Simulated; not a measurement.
V2O3 (corundum)

```xyz
10
Lattice="2.4866 1.4357 4.6698 -2.4866 1.4357 4.6698 0.0000 -2.8713 4.6698" Properties=species:S:1:pos:R:3 pbc="T T T"
V      0.0000     0.0000    11.8719
V      0.0000     0.0000     9.1423
V      0.0000     0.0000     2.1376
V      0.0000     0.0000     4.8671
O     -0.9363    -1.4357     5.8373
O      1.7115    -0.0930     5.8373
O     -0.7752     1.5287     5.8373
O      0.9363     1.4357     8.1722
O     -1.7115     0.0930     8.1722
O      0.7752    -1.5287     8.1722
```

The volume is varied about the relaxed value V₀ at fixed cell shape. The atoms relax within the cell's symmetry.

Computed with r2SCAN (plane waves to 500 eV, PAW, scalar-relativistic). k mesh 11×11×11 (Γ-centred), Fermi-Dirac smearing 0.05 eV. E stands for the smeared free energy. Compression counts positive. With the shape held, the modulus is that of even scaling; a crystal free to change shape is softer. At this level the bands of V2O3 touch or barely overlap. Relaxed V2O3 ends ferromagnetic. V2O3 is run spin-polarised and with no Hubbard U. V2O3 was relaxed with its symmetry unable to fall. Other magnetic orders were not checked, so this need not be the ground state. The zero of ΔE is the relaxed starting cell. The last digit holds for this mesh only.

```json
[
 {"V (Å³/atom)": "9.402", "ΔE (meV/atom)": "withheld"},
 {"V (Å³/atom)": "9.552", "ΔE (meV/atom)": "15.9"},
 {"V (Å³/atom)": "9.703", "ΔE (meV/atom)": "6.9"},
 {"V (Å³/atom)": "9.853", "ΔE (meV/atom)": "1.7"},
 {"V (Å³/atom)": "10.003", "ΔE (meV/atom)": "0.0"},
 {"V (Å³/atom)": "10.153", "ΔE (meV/atom)": "1.6"},
 {"V (Å³/atom)": "10.303", "ΔE (meV/atom)": "6.2"},
 {"V (Å³/atom)": "10.453", "ΔE (meV/atom)": "13.6"},
 {"V (Å³/atom)": "10.603", "ΔE (meV/atom)": "23.5"}
]
```

Problem. Fit a third-order Birch-Murnaghan form (E₀, V₀, B₀, B₀′ free) to the given rows and predict ΔE at V = 9.402.

Solution. Least squares on the 8 given rows: ΔE = E₀ + (9V₀B₀/16)·y²·[2 + (B₀′ − 4)y], y = (V₀/V)^(2/3) − 1, with V₀ = 10.003 Å³/atom, B₀ = 231.2 GPa (160.2 GPa = 1 eV/Å³; the term in eV is multiplied by 1000), B₀′ = 4.16, E₀ = 0.03 meV/atom; root-mean-square residual 0.02 meV/atom. At 9.402 the fit gives 29.0 meV/atom; the calculation gives 29.1 meV/atom, so the extrapolation is off by -0.1 (-0.3 %). For the pressure the fit gives 16.3 GPa against the computed 16.4 GPa.

(Under strain, the slope of the energy per volume gives the stress and its curvature an elastic modulus.)
